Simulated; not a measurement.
LiCrO2 in space group C2/m (No. 12; O on 4i, Li on 2c, Cr on 2b), PBE (plane waves, PAW), all energies at zero smearing, with the estimated change up to a 700 eV cutoff added, with one set of potentials and settings (totals compare only within such a set). Cell of 8 atoms (4 O, 2 Li, 2 Cr): -9441.339 eV.

```
element                             reference phase  E (eV/atom)
-------  ------------------------------------------  -----------
O         C2/m, 4 atoms in the cell, spin-polarised    -565.0000
Li                       Fm-3m, 1 atoms in the cell    -204.6902
Cr       Im-3m, 2 atoms in the cell, spin-polarised   -3377.7530
```

Formation energy per atom, worked out: (-9441.339 − 4×(-565.0000) − 2×(-204.6902) − 2×(-3377.7530))/8 = -2.057 eV/atom (-198 kJ per mol of atoms), at 0 K, without zero-point energy or fitted corrections.

The workflow started from an entry of the Crystallography Open Database (COD). Whether it is the stable phase at ambient conditions was not checked. The cell lies within 0.15 Å of space group R-3m, so the lower symmetry may be a remainder of the relaxation or due to the spin order. The cell was relaxed with PBE under the symmetry of its start, as lowered by the spin order; its stability against distortions is not shown here. Spin order of the final state: antiferromagnetic, chosen from 4 collinear starts compared on coarse meshes (ties went to the first, and starts can fall back to one state), not a proven ground state. No Hubbard U is applied. The references are the lowest solids computed at this level, not always the standard phases (solids in place of the gases).

Potentials: the later of the program's two PAW sets.
